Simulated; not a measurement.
TePb in space group P4_2/mmc (No. 131; Pb on 2c, Te on 2e), PBE (plane waves, PAW), all energies at zero smearing, with the estimated change up to a 700 eV cutoff added, with one set of potentials and settings (totals compare only within such a set). Cell of 4 atoms (2 Pb, 2 Te): -37772.726 eV.

| element | reference phase | E (eV/atom) |
|---|---|---|
| Pb | Fm-3m, 1 atoms in the cell | -11906.4191 |
| Te | P3_221, 3 atoms in the cell | -6979.9590 |

Formation energy per atom, worked out: (-37772.726 − 2×(-11906.4191) − 2×(-6979.9590))/4 = 0.008 eV/atom (1 kJ per mol of atoms), at 0 K, without zero-point energy or fitted corrections.

The cell is a constructed one: a structure type filled with these elements; neither database checked (COD, Materials Project) lists it. It is not the phase usual at ambient conditions (space group No. 225). The PBE relaxation kept the symmetry of its start; its stability against distortions is not shown here. The references are the lowest solids computed at this level, not always the standard phases. Spin–orbit coupling is left out wherever it is not named.

Potentials: the later of the program's two PAW sets.
